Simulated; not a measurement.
Method: PBEsol, scalar-relativistic; no spin polarisation; PAW, 420 eV, 8×8×8 k-mesh, Gaussian smearing of 0.05 eV; PAW files: the program's generated set soft_2.

A compound XIn has these computed properties.

```
Space group                                           : Fd-3m (No. 227)
Conventional cell                                     : a = 7.613 Å, b = 7.613 Å, c = 7.613 Å, α = 90.00°, β = 90.00°, γ = 90.00°
Volume                                                : 27.58 Å³/atom
Band gap                                              : zero (metallic)
Density of states at the Fermi level                  : 1.3 states/(eV·atom)
f electrons (orthogonalised atomic orbitals)          : X 0.49
Formation energy from the elements (0 K, uncorrected) : 0.15 eV/atom (unstable against the elements)
Bulk modulus (Birch–Murnaghan)                        : 65 GPa
```

Sites: X on 8a, In on 8b.

Question: Which element is X?
A. Pa
B. Th
C. Ra
D. Ac

Answer: B. X is Th, so the compound is ThIn.

The start was a prototype's sites filled with these elements. The Crystallography Open Database lists the compound in space group Pbcm, so this is a trial structure.

These numbers lack spin–orbit coupling.

Timing: 5 of the runs behind this (PBEsol single point; inputs of 4 atoms) took 2.2 to 7.3 s of wall time each (median 2.3 s), on 4 threads (processor not recorded). The program was a development build.
